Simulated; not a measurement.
**BaCu2S2: computed property card**

BaCu$_{2}$S$_{2}$:
```
BaCu2S2
1.0
   -1.95658     1.95658     6.31979
    1.95658    -1.95658     6.31979
    1.95658     1.95658    -6.31979
Ba Cu S
1 2 2
Direct
  0.00000   0.00000   0.00000
  0.75000   0.25000   0.50000
  0.25000   0.75000   0.50000
  0.63911   0.63911   0.00000
  0.36089   0.36089   0.00000
```

Space group I4/mmm (No. 139); conventional cell a = b = 3.9132 Å, c = 12.6396 Å, α = β = γ = 90.00°.

Method: PBE in a plane-wave PAW code. The cell and atoms are relaxed at this level. Other levels are named where they apply.

**Cell and energy**

```json
{
  "volume_per_atom": "19.35 Å³",
  "density": "5.64 g/cm³",
  "Formation energy from the elements (no fitted shifts)": "-0.94 eV/atom"
}
```

**Electronic structure**

```json
{
  "band_gap": "0.58 eV (direct)",
  "valence_band_maximum": "at Γ",
  "conduction_band_minimum": "at Γ",
  "electron_effective_mass": "0.18, 0.18, 2.0 mₑ (principal values)",
  "Hole effective mass, band 1 of 2 at the edge": "1.5 along x, 6.4 along z (mₑ)",
  "Hole effective mass, band 2 of 2 at the edge": "0.15 along x, 6.4 along z (mₑ)"
}
```

**Mechanics**

```json
{
 "Bulk modulus (Birch–Murnaghan fit)": "66.0 GPa",
 "Pressure derivative B′": "4.8"
}
```

The first step of the workflow began from a Materials Project structure, measured or hypothetical; the Crystallography Open Database copy checked does not list it. COD files the formula under space group No. 33, 62. Its standing as an ambient phase is unchecked. Symmetry was held in the PBE relaxation; whether a distortion lowers the energy is not shown. No spin polarisation was allowed. The references are the lowest solids computed at this level, not always the standard phases. Scalar-relativistic: spin–orbit coupling is off unless named, which matters more the heavier the elements.

Potentials: the later of the program's two PAW sets.
